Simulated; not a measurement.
Computed properties of YGe

YGe:
```cif
data_Ge4Y4
_chemical_formula_sum 'Ge4 Y4'
_space_group_name_H-M_alt 'Cmcm'
_space_group_IT_number 63
_space_group_name_Hall '-C 2c 2'
_cell_length_a 4.29764
_cell_length_b 10.75839
_cell_length_c 3.96330
_cell_angle_alpha 90.000
_cell_angle_beta 90.000
_cell_angle_gamma 90.000
loop_
_atom_site_label
_atom_site_type_symbol
_atom_site_symmetry_multiplicity
_atom_site_Wyckoff_symbol
_atom_site_fract_x
_atom_site_fract_y
_atom_site_fract_z
_atom_site_occupancy
Ge1 Ge 4 c 0.00000 0.41496 0.25000 1
Y1 Y 4 c 0.00000 0.13837 0.25000 1
```
(The calculation used a cell of 4 atoms; values per cell refer to that cell.)

Space group Cmcm (No. 63); conventional cell a = 4.298 Å, b = 10.758 Å, c = 3.963 Å, α = 90.00°, β = 90.00°, γ = 90.00°.

Method: PBE in a plane-wave PAW code. Structure relaxed to zero pressure with the same functional. Other levels are named where they apply.

**Cell and energy**

| Property | Result |
|---|---|
| Volume per atom | 22.91 Å³ |
| Density | 5.86 g/cm³ |
| Formation energy from the elements (no fitted shifts) | -0.91 eV/atom |

**Electronic structure**

| Property | Result |
|---|---|
| Electronic character | metallic (no gap) |
| Density of states at the Fermi level | 0.50 states/eV per atom (mean over ±0.08 eV) |

**Mechanics**

| Item | Value |
|---|---|
| Bulk modulus (Birch–Murnaghan fit) | 78.2 GPa |
| Pressure derivative B′ | 4.5 |

The cell is a constructed one: a structure type filled with these elements; the Crystallography Open Database copy checked does not list it. Its standing as an ambient phase is unchecked. Symmetry was held in the PBE relaxation; whether a distortion lowers the energy is not shown. No spin polarisation was allowed. The volume moved by -16 % from the start of the relaxation. The references are the lowest solids computed at this level, not always the standard phases. Scalar-relativistic: spin–orbit coupling is off unless named, which matters more the heavier the elements.

Potentials: the later of the program's two PAW sets.
